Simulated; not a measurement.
Values for one crystal, relaxed and computed with r²SCAN in a plane-wave PAW code; other levels are named.

```yaml
volume_per_atom: 13.31 Å³
electronic_character: metallic (no gap)
Density of states at the Fermi level: 0.09 states/eV per atom (mean over ±0.08 eV)
Bulk modulus (Birch–Murnaghan fit): 210 GPa
Formation energy from the elements (no fitted shifts): -0.38 eV/atom
Pressure derivative B′: 5.5
```

**Question.** Pick the material that matches.
(A) SiGe, CsCl type
(B) SiGe, NiAs type
(C) Si2Mo, Fddd (Si on 16f, Mo on 8a)
(D) SiC, rock salt

**Answer.** C, Si2Mo, Fddd (Si on 16f, Mo on 8a)

The start of the workflow was typed in or built on a structure type; neither database checked (COD, Materials Project) lists it. It is not the phase usual at ambient conditions (space group No. 139). The cell was relaxed with r²SCAN under the symmetry of its start; its stability against distortions is not shown here. No spin polarisation was allowed. The references are the lowest solids computed at this level, not always the standard phases. Spin–orbit coupling is left out wherever it is not named.

Potentials: the earlier of the program's two PAW sets. The files were generated under PBE; for other functionals the program regenerates the frozen cores, and for LDA and PBEsol the local potential too.
